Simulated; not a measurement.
PaTe (rocksalt structure)

Level of theory: DFT, PBEsol, scalar-relativistic, collinear spin; plane waves to 420 eV with PAW datasets, Γ-centred 10×10×10 mesh, 0.05 eV Gaussian smearing. The datasets are the program's generated set soft_2.

```cif
data_structure
_symmetry_space_group_name_H-M 'Fm-3m'
_symmetry_Int_Tables_number 225
_cell_length_a 6.0460
_cell_length_b 6.0460
_cell_length_c 6.0460
_cell_angle_alpha 90.000
_cell_angle_beta 90.000
_cell_angle_gamma 90.000
_cell_volume 221.01
loop_
_atom_site_label
_atom_site_type_symbol
_atom_site_symmetry_multiplicity
_atom_site_Wyckoff_symbol
_atom_site_fract_x
_atom_site_fract_y
_atom_site_fract_z
_atom_site_occupancy
Pa1 Pa 4 b 0.50000 0.00000 0.00000 1
Te1 Te 4 a 0.00000 0.00000 0.00000 1
```

The cell was built from a prototype; rock salt is the usual structure of such lanthanide and actinide compounds.

Magnetic state: non-magnetic, site spin moments none.

The cell above was scaled in volume, its shape and atoms being fixed by the lattice's symmetry. Energies are counted from the cell above.

Cell and atoms are those of this level's equilibrium.

| V (Å³/atom) | ΔE (meV/atom) | P from the stress (GPa) |
| --- | --- | --- |
| 26.521 | 14.93 | 4.58 |
| 27.074 | 3.51 | 2.16 |
| 27.626 | 0.00 | 0.00 |
| 28.179 | 3.53 | -1.92 |
| 28.731 | 13.34 | -3.63 |

Task: Do the energies and the pressures agree? Compare −ΔE/ΔV between neighbouring points (1 meV/Å³ = 0.1602 GPa) with the mean of their pressures.

Result: 
```csv
interval (Å³/atom),−ΔE/ΔV (GPa),mean P (GPa)
26.52 to 27.07,3.3,3.4
27.07 to 27.63,1.0,1.1
27.63 to 28.18,-1.0,-1.0
28.18 to 28.73,-2.8,-2.8
```
They differ by 0.07 GPa at most.

Task: What do the two routes give for V0, B0 and B0′?

Result: A third-order Birch–Murnaghan fit of the energies: V0 = 27.61 Å³/atom, B0 = 102 GPa, B0′ = 4.8. A polynomial of P in ln V, with B = −dP/d ln V at P = 0: V0 = 27.63 Å³/atom, B0 = 102 GPa, B0′ = 4.8.

B0·V0 = 102.2 GPa × 27.61 Å³ = 17.61 eV/atom sets the scale: near the minimum ΔE ≈ ½ B0 V0 x², with x = V/V0 − 1, and a pressure of 1.0 GPa squeezes the volume by about 1 %. At the ends of the curve: x = −4.0 % predicts 13.8 meV/atom and the run gives 14.9; x = +4.0 % predicts 14.4 meV/atom and the run gives 13.3. The curve is steeper than the parabola on the compressed side and flatter on the expanded side: the bulk modulus rises with pressure.

These numbers lack spin–orbit coupling. The starting moments died out; a magnetic state reached from other starts isn't excluded. The run is a metal.

Run times: 5 of the runs behind this (inputs of 2 atoms) took 7.2 to 14 s of wall time each (median 7.5 s), on 4 threads (processor not recorded). Launch command: `dft run input.yaml --threads 4 --pin off --max-ram 4096MiB --backend cpu --events-out ev --progress --plain --runs-dir out`. The program was a development build.
